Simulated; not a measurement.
Given:

AlBiN₂:
```cif
data_AlBiN2
_chemical_formula_sum 'Bi1 N2 Al1'
_space_group_name_H-M_alt 'P 1'
_space_group_IT_number 1
_cell_length_a 3.28012
_cell_length_b 3.28012
_cell_length_c 6.50447
_cell_angle_alpha 90.000
_cell_angle_beta 90.000
_cell_angle_gamma 120.000
loop_
_space_group_symop_operation_xyz
  'x, y, z'
loop_
_atom_site_label
_atom_site_type_symbol
_atom_site_fract_x
_atom_site_fract_y
_atom_site_fract_z
_atom_site_occupancy
Bi1 Bi 0.33333 0.66667 0.99404 1
N1 N 0.33333 0.66667 0.45520 1
Al1 Al 0.66667 0.33333 0.50827 1
N2 N 0.66667 0.33333 0.81249 1
```

This is the PBEsol-relaxed structure.

Problem. All from plane-wave PAW PBEsol, unless another level is named. Estimate the bulk modulus (Birch–Murnaghan fit).

Solution. 68.1 GPa.

Problem. Predict the highest zone-centre frequency.

Solution. 609 cm⁻¹.

Space group P3m1. The start of the workflow was typed in or built on a structure type; neither database checked (COD, Materials Project) lists it. Whether it is the stable phase at ambient conditions was not checked. Symmetry was held in the PBEsol relaxation; whether a distortion lowers the energy is not shown. The volume moved by 20 % from the start of the relaxation. As this level gives no gap, phonon frequencies hold no LO–TO term and depend on the k-mesh and smearing (Fermi–Dirac, 0.1 eV here). Spin–orbit coupling is left out wherever it is not named.

Potentials: the earlier of the program's two PAW sets. The files were generated under PBE; for other functionals the program regenerates the frozen cores, and for LDA and PBEsol the local potential too.
